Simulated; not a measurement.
YbTl3:
```yaml
crystal:
  lattice:
    - [4.76488, 0.00000, 0.00000]
    - [0.00000, 4.76488, 0.00000]
    - [0.00000, 0.00000, 4.76488]
  atoms:
    - { symbol: Tl, position: [0.00000, 0.50000, 0.50000] }
    - { symbol: Tl, position: [0.50000, 0.00000, 0.50000] }
    - { symbol: Tl, position: [0.50000, 0.50000, 0.00000] }
    - { symbol: Yb, position: [0.00000, 0.00000, 0.00000] }
```

A property workflow with r²SCAN in a plane-wave PAW code, all on one shared machine, so costs are rough. They are CPU times relative to one bare SCF run on the 9×9×9 mesh. The meshes differ between steps, and the first relaxation took five SCF runs.

```json
[
 {"step": "first relaxation (coarse mesh)", "k-mesh, cutoff": "7×7×7, 500 eV", "relative cost": "8"},
 {"step": "final relaxation", "k-mesh, cutoff": "9×9×9, 500 eV", "relative cost": "3"},
 {"step": "SCF, bands and DOS", "k-mesh, cutoff": "9×9×9 (DOS: 13×13×13), 500 eV", "relative cost": "3"},
 {"step": "SCF and bands with spin–orbit coupling", "k-mesh, cutoff": "6×6×6, 500 eV", "relative cost": "10"},
 {"step": "Bader charges", "k-mesh, cutoff": "9×9×9, 500 eV", "relative cost": "1"},
 {"step": "six volumes for the equation of state", "k-mesh, cutoff": "9×9×9, 500 eV", "relative cost": "6"}
]
```

Space group Pm-3m (Cu3Au type). The workflow started from an entry of the Crystallography Open Database (COD). Whether it is the stable phase at ambient conditions was not checked. The cell was relaxed with r²SCAN under the symmetry of its start; its stability against distortions is not shown here. The workflow began spin-polarised and lost its moments. The 4f shell is in the valence. No Hubbard U is applied. Scalar-relativistic: spin–orbit coupling is off unless named, which matters more the heavier the elements.

Potentials: the later of the program's two PAW sets.
